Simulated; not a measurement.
## Calculated electric field gradients for Li3SiBiCO7

The cell is a computed structure from the Materials Project (it need not be an observed phase), atoms as given.

Space group P2_1/m (No. 11); a = 4.9744, b = 7.1450, c = 9.0708 Å, β = 92.11°.

| site | Wyckoff | site symmetry | x | y | z |
| --- | --- | --- | --- | --- | --- |
| Li1 | 2e | m | 0.7516 | 0.7500 | 0.9213 |
| Li2 | 4f | 1 | 0.2210 | 0.9300 | 0.7369 |
| Si | 2e | m | 0.7157 | 0.7500 | 0.6041 |
| Bi | 2e | m | 0.7691 | 0.2500 | 0.6495 |
| C | 2e | m | 0.7137 | 0.2500 | 0.9684 |
| O13 | 2e | m | 0.3296 | 0.7500 | 0.8904 |
| O14 | 2e | m | 0.9562 | 0.2500 | 0.9211 |
| O15 | 2e | m | 0.5062 | 0.2500 | 0.8783 |
| O16 | 4f | 1 | 0.8318 | 0.9302 | 0.7007 |
| O18 | 2e | m | 0.3815 | 0.7500 | 0.5988 |
| O19 | 2e | m | 0.2066 | 0.2500 | 0.5727 |

One atom of each set is listed.

Computed with an electronic-structure code: DFT, r2SCAN, plane waves and PAW, scalar-relativistic, 500 eV cutoff, Γ-centred 5×3×3 k-points, Fermi–Dirac smearing 0.02 eV.

V_zz is the principal component of the electric field gradient with the largest magnitude, η = (V_xx − V_yy)/V_zz and C_Q = eQV_zz/h. ν_Q = 3|C_Q|/[2I(2I − 1)].

⁶Li: I = 1, Q = -0.8080 mb; 209Bi: I = 9/2, Q = -516.0 mb; ¹⁷O: I = 5/2, Q = -25.58 mb. Quadrupole moments are those of Pyykkö's year-2017 table.

```
site  atoms                                                                           first shell  C_Q (MHz)     η  ν_Q (MHz)
 Li1      2                                                                    5 O at 2.00–2.42 Å      0.004  1.00      0.007
 Li2      4                                           3 O at 1.95–1.98 Å; also 5 O at 2.73–3.23 Å     -0.003  0.74      0.005
  Bi      2                                                                    7 O at 2.31–2.86 Å       -191  0.20       7.96
 O13      2                               1 C at 1.31 Å, 3 Li at 1.96–2.11 Å; also 1 Li at 2.90 Å      -7.61  0.78       1.14
 O14      2        1 C at 1.30 Å, 1 Li at 2.00 Å, angle 115°; also 1 Bi at 2.60 Å, 2 Li at 3.15 Å      -6.87  0.64       1.03
 O15      2                    1 C at 1.29 Å, 1 Li at 2.26 Å, 1 Bi at 2.49 Å; also 2 Li at 2.96 Å      -6.78  0.80       1.02
 O16      4  1 Si at 1.65 Å, 1 Li at 1.95 Å, angle 114°; also 1 Bi at 2.35 Å, 2 Li at 2.42–3.07 Å      -2.97  0.53      0.445
 O18      2                                   1 Si at 1.66 Å, 2 Li at 1.98 Å; also 1 Bi at 2.35 Å      -2.70  0.25      0.405
 O19      2                              1 Si at 1.66 Å; also 2 Bi at 2.31–2.86 Å, 2 Li at 2.73 Å      -3.11  0.86      0.467
```

At Li2 V_zz stands upright on the plane through its three neighbours (within 4°). At O14 V_zz points along the shorter of its two bonds, to C (within 3°).

Si, C have no stable isotope with a ground-state quadrupole moment in the table, so these sites are left out.

At this cell the principal stresses reach 5 GPa in size with r2SCAN, which can matter for small gradients. The largest force is 0.9 eV/Å, so the atoms aren't at the calculated equilibrium and relaxing them would move these values. Spin–orbit coupling is left out, which by the program's warning shifts gradients at and beside Bi by some per cent, and by up to a factor of two. With these PAW files V_zz is typically within 2 to 3 % of all-electron values, but misses above 10 % occur on Li. Where η is near 1 the sign of V_zz means little.

Hardware: 1 thread of Intel Xeon 6975P-C (Granite Rapids) (x86_64; 16 cores open to the job, memory cap 2.5 GiB, no GPU), a shared host with a load of 0.5 a core. Wall time 58 s, CPU time 58 s, peak memory 1.5 GiB.
